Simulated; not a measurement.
## Bi₂S₃, one structure, two calculations

Cell: a Materials Project structure (computed, not necessarily an observed phase).

Space group Pnma (No. 62); a = 11.5936, b = 3.9978, c = 11.1606 Å.

| site | Wyckoff | site symmetry | x | y | z |
| --- | --- | --- | --- | --- | --- |
| Bi1 | 4c | .m. | 0.0176 | 0.2500 | 0.3263 |
| Bi5 | 4c | .m. | 0.1565 | 0.7500 | 0.0326 |
| S9 | 4c | .m. | 0.4518 | 0.7500 | 0.3712 |
| S13 | 4c | .m. | 0.1216 | 0.7500 | 0.4436 |
| S17 | 4c | .m. | 0.7106 | 0.2500 | 0.3087 |

One atom of each set is listed.

First run. Computed with an electronic-structure code: DFT, PBE, plane waves and PAW, scalar-relativistic, 420 eV cutoff, Γ-centred 3×7×3 k-points, Fermi–Dirac smearing 0.02 eV.

```csv
site,V_zz (10²¹ V/m²),η
Bi1,-11.00,0.79
Bi5,-21.9,0.11
S9,4.92,0.82
S13,-9.30,0.27
S17,-3.24,0.40
```

Second run. The same atoms and settings, except that the functional is LDA.

Question: What does the second run give?

Answer: 

```
site    V_zz     η  change of V_zz
 Bi1  -10.49  0.78           +0.51
 Bi5   -21.0  0.12           +0.88
  S9    5.06  0.79           +0.14
 S13   -9.35  0.28           -0.05
 S17   -3.26  0.37           -0.02
```

The largest change of V_zz is on Bi5, from -21.9 to -21.0. In per cent, |V_zz| changes by -5 to -4 on Bi, 0 to +3 on S (all sites that start above 0.5).

Spin–orbit coupling is left out, which by the program's warning shifts gradients at and beside heavy atoms such as Bi by some per cent, and by up to a factor of two.

Timing: of two timed runs behind this (inputs of 20 atoms), the shorter took 90 s of wall time and the longer 1.7 min, on 2 threads of Intel Xeon at 2.5 GHz (Skylake/Cascade Lake). Launch command: `dft run input.yaml --threads 2 --pin off --max-ram 5120MiB --backend cpu --events-out ev --progress --plain --runs-dir out`. The hosts were shared with other jobs. The program was a development build.
